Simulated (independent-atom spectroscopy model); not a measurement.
**CsBePO₄: X-ray fluorescence**

Material: CsBePO₄, density 3.826 g/cm³ (from a DFT-relaxed cell). Calculated with the Sherman equation for a thick sample under monochromatic light: primary fluorescence only, ideal detector. Only a fixed set of main lines is modelled (Kα, Kβ; from Sc Lℓ, Lη, Lα, Lβ1-4,6,15, Lγ1-3; from Gd Mα and Mβ, which are rough), and Siegbahn partners within 80 eV are merged at their weighted mean. Lines under 1 keV or 0.3 % are left out.

Input settings:

```yaml
task: "xrf"
elements: ["Cs", "Be", "P", "O"]
counts: [1, 1, 1, 4]
density: 3.826   # g/cm^3
photon_energy: 8.048   # keV
incidence_angle: 45   # deg
take_off_angle: 45   # deg
```

Conditions: 8.048 keV photons, incidence 45°, take-off 45° from the surface.

| energy (keV) | assignment | relative intensity | depth (μm) |
| --- | --- | --- | --- |
| 2.010 | P Kα1,2 | 2.4 | 1.1 |
| 3.795 | Cs Lℓ | 3.1 | 3.3 |
| 4.142 | Cs Lη | 1.4 | 3.8 |
| 4.285 | Cs Lα1,2 | 100.0 | 4.0 |
| 4.620 | Cs Lβ1 | 60.9 | 4.5 |
| 4.690 | Cs Lβ3,4 | 21.3 | 4.6 |
| 4.781 | Cs Lβ6 | 0.99 | 4.7 |
| 4.935 | Cs Lβ2,15 | 18.6 | 4.9 |
| 5.281 | Cs Lγ1 | 6.9 | 3.3 |
| 5.549 | Cs Lγ2,3 | 3.1 | 3.0 |

The depth is the 1/e sampling depth of each line in this geometry.

No peak is listed for Be, O: its lines are not excited, lie outside the range or fall under the cut.
